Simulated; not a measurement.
hypothetical Cu (diamond), conventional cell a = b = c = 5.231 Å, α = β = γ = 90.00°. The calculation uses the primitive cell of 2 atoms, to which meshes and values per cell refer.

The cubic crystal is stretched along [001] and shrunk across it; the ratio is the stretch along the axis over the stretch across it, 1 for the crystal above. The volume and the fractional atomic positions are held.

Calculation: PBEsol (plane waves to 420 eV, PAW, scalar-relativistic). Energies are extrapolated to zero smearing. Stress and pressure are positive under compression. Meshes differ from point to point; differences under 0.01 eV/atom mean nothing. k meshes: 15×15×15, 16×16×16, 17×17×17, 18×18×18. σ∥ − σ⊥ is the stress along the axis minus that across it. Cu is run without spin polarisation. Cu was placed on the diamond prototype; in this space group it isn't among the measured cells at hand, so it is a hypothetical phase, unless it forms under other conditions; the measured ambient cells at hand have space group No. 225. Cu was relaxed with its symmetry unable to fall. ΔE is measured from the cubic cell at ratio 1.

```json
[
 {"c/a of the cube": "0.660", "P (GPa)": "…", "σ∥ − σ⊥ (GPa)": "-5.5", "ΔE (eV/atom)": "-0.12"},
 {"c/a of the cube": "0.694", "P (GPa)": "-5.5", "σ∥ − σ⊥ (GPa)": "-5.4", "ΔE (eV/atom)": "-0.10"},
 {"c/a of the cube": "0.707", "P (GPa)": "-5.0", "σ∥ − σ⊥ (GPa)": "-5.3", "ΔE (eV/atom)": "-0.09"},
 {"c/a of the cube": "0.729", "P (GPa)": "-4.2", "σ∥ − σ⊥ (GPa)": "-5.2", "ΔE (eV/atom)": "-0.08"},
 {"c/a of the cube": "0.763", "P (GPa)": "-3.2", "σ∥ − σ⊥ (GPa)": "-5.1", "ΔE (eV/atom)": "-0.06"},
 {"c/a of the cube": "0.797", "P (GPa)": "-2.3", "σ∥ − σ⊥ (GPa)": "-4.6", "ΔE (eV/atom)": "-0.04"},
 {"c/a of the cube": "0.831", "P (GPa)": "-1.5", "σ∥ − σ⊥ (GPa)": "-4.0", "ΔE (eV/atom)": "-0.03"},
 {"c/a of the cube": "0.866", "P (GPa)": "-0.9", "σ∥ − σ⊥ (GPa)": "-3.4", "ΔE (eV/atom)": "-0.02"},
 {"c/a of the cube": "0.900", "P (GPa)": "-0.5", "σ∥ − σ⊥ (GPa)": "-2.6", "ΔE (eV/atom)": "-0.01"},
 {"c/a of the cube": "0.934", "P (GPa)": "-0.2", "σ∥ − σ⊥ (GPa)": "-1.8", "ΔE (eV/atom)": "0.00"},
 {"c/a of the cube": "0.969", "P (GPa)": "0.0", "σ∥ − σ⊥ (GPa)": "-0.9", "ΔE (eV/atom)": "0.00"},
 {"c/a of the cube": "1.000", "P (GPa)": "0.0", "σ∥ − σ⊥ (GPa)": "0.0", "ΔE (eV/atom)": "0.00"},
 {"c/a of the cube": "1.003", "P (GPa)": "0.0", "σ∥ − σ⊥ (GPa)": "0.1", "ΔE (eV/atom)": "0.00"},
 {"c/a of the cube": "1.037", "P (GPa)": "0.0", "σ∥ − σ⊥ (GPa)": "1.0", "ΔE (eV/atom)": "0.00"},
 {"c/a of the cube": "1.071", "P (GPa)": "-0.2", "σ∥ − σ⊥ (GPa)": "2.0", "ΔE (eV/atom)": "0.00"},
 {"c/a of the cube": "1.106", "P (GPa)": "-0.5", "σ∥ − σ⊥ (GPa)": "2.8", "ΔE (eV/atom)": "-0.01"},
 {"c/a of the cube": "1.140", "P (GPa)": "-0.8", "σ∥ − σ⊥ (GPa)": "3.7", "ΔE (eV/atom)": "-0.02"}
]
```

**Question.** Some entries are withheld; supply them.

**Answer.** 
- 0.660, P (GPa): -6.9

(Under strain, the slope of the energy per volume gives the stress and its curvature an elastic modulus.)
